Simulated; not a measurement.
Na2Te (Fm-3m) at 4 levels of theory

One geometry, relaxed with PBE; plane waves with PAW potentials, scalar-relativistic unless the row names spin-orbit coupling. No spin polarisation but for the spin–orbit row. Gaps are the least over mesh and band path; pressure is positive in compression.

Space group Fm-3m (No. 225). a = 7.334 Å, b = 7.334 Å, c = 7.334 Å, α = 90.00°, β = 90.00°, γ = 90.00°
```tsv
atom	site	symmetry	x	y	z
Na	8c	-43m	0.7500	0.2500	0.7500
Te	4a	m-3m	0.0000	0.0000	0.0000
```

| level | cutoff (eV) | k mesh | gap (eV) | pressure (GPa) |
| --- | --- | --- | --- | --- |
| PBE | 420 | 6×6×6 | 2.03 | 0.0 |

Problem. What comes out on the same cell with r2SCAN, PBE with spin-orbit coupling, PBEsol?

Solution.
```tsv
level	cutoff (eV)	k mesh	gap (eV)	pressure (GPa)
r2SCAN	500	6×6×6	2.60	-0.4
PBE with spin-orbit coupling	420	6×6×6	1.79	0.0
PBEsol	420	6×6×6	1.93	-0.7
```

Spin-orbit coupling matters for the bands of heavy elements and enters only rows that name it.

The cell was relaxed from a distorted copy of a database structure.

Time and hardware: 5 of the runs behind this (inputs of 3 atoms) took 35 to 99 s of wall time each (median 77 s), on one thread of Intel Xeon at 2.5 GHz (Skylake/Cascade Lake). The hosts were shared, so the times are rough. The program was a development build.
